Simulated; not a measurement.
Input:

Cr2C:
```yaml
crystal:
  lattice:
    - [3.14446, 0.00000, 0.00000]
    - [0.00000, 3.14446, 0.00000]
    - [0.00000, 0.00000, 5.63987]
  atoms:
    - { symbol: Cr, position: [0.00000, 0.00000, 0.00000] }
    - { symbol: Cr, position: [0.50000, 0.50000, 0.00000] }
    - { symbol: Cr, position: [0.50000, 0.00000, 0.36150] }
    - { symbol: Cr, position: [0.00000, 0.50000, 0.63850] }
    - { symbol: C, position: [0.50000, 0.00000, 0.71770] }
    - { symbol: C, position: [0.00000, 0.50000, 0.28230] }
```
The run is spin-polarised.

This is the r²SCAN-relaxed structure.

Q: All from the unnamed program at the r²SCAN level (PAW), unless another level is named. Estimate the magnetic order.

A: ferromagnetic.

Space group P4/nmm. A made-up cell: these elements were put on the sites of a structure type; neither database checked (COD, Materials Project) lists it. Whether it is the stable phase at ambient conditions was not checked. The cell was relaxed with r²SCAN under the symmetry of its start; whether a distortion lowers the energy is not shown. The final state is ferromagnetic, chosen from 2 collinear starts compared on coarse meshes (ties went to the first, and starts can fall back to one state), not a proven ground state. Other orbital occupations within this spin state were not tried. For itinerant 3d metals, meta-GGAs of the SCAN family and hybrids are commonly reported to give too large moments.

Potentials: the earlier of the program's two PAW sets. The files were generated under PBE; for other functionals the program regenerates the frozen cores, and for LDA and PBEsol the local potential too.
